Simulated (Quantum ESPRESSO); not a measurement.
**Quadrupole interaction in Ba$_{2}$Br$_{2}$ClF (changed cell)**

```
Ba2Br2ClF
1.0
    4.74833     0.00000     0.00000
    0.00000     4.74833     0.00000
    0.00000     0.00000     8.05837
Ba Br Cl F
2 2 1 1
Direct
  0.00000   0.50000   0.78001
  0.50000   0.00000   0.21999
  0.50000   0.00000   0.63857
  0.00000   0.50000   0.36143
  0.50000   0.50000   0.00000
  0.00000   0.00000   0.00000
```
The cell was made here from a computed Materials Project entry: one of 2 F replaced by Cl, cell and atoms relaxed (PBE without dispersion, pw.x of a modified build of Quantum ESPRESSO, symmetry kept). The parent is BaBrF in P4/nmm; whether this form has been observed was not checked. The swapped cell is a model, not a known phase. Stability against distortions was not tested.

Computed: field gradients by the PAW reconstruction of the field gradient on a scalar-relativistic PBE ground state (Quantum ESPRESSO, JTH datasets), 25 Ha, k-mesh 5×5×3 through Γ.

```tsv
site	site symmetry	Vzz (10²¹ V/m²)	η_Q	∣C_Q∣ (MHz)
Ba (atoms 1, 2)	2mm	4.46	0.45	26.4 (¹³⁷Ba)
Br (atoms 3, 4)	2mm	-3.77	0.07	28.5 (⁷⁹Br)
Cl (atom 5)	-4m2	1.80	0.00	3.56 (³⁵Cl)
F (atom 6)	-4m2	1.16	0.00	–
```

Quadrupole moments taken as inputs (sizes, barn, from the tables of PySCF and pymatgen): ¹³⁷Ba 0.245, ⁷⁹Br 0.313, ³⁵Cl 0.0817.

Principal values are ordered |Vxx| ≤ |Vyy| ≤ |Vzz|, η = (Vxx − Vyy)/Vzz, and C_Q = eQVzz/h is given by its size. Cores are frozen. Against all-electron runs on small test molecules, this scheme's |Vzz| missed by −5 % on Br, −3 to −9 % on Cl, −6 to +4 % (−29 % in KF) on F. Ba had no test against all-electron runs. Spin–orbit coupling is left out, a limit on Ba.
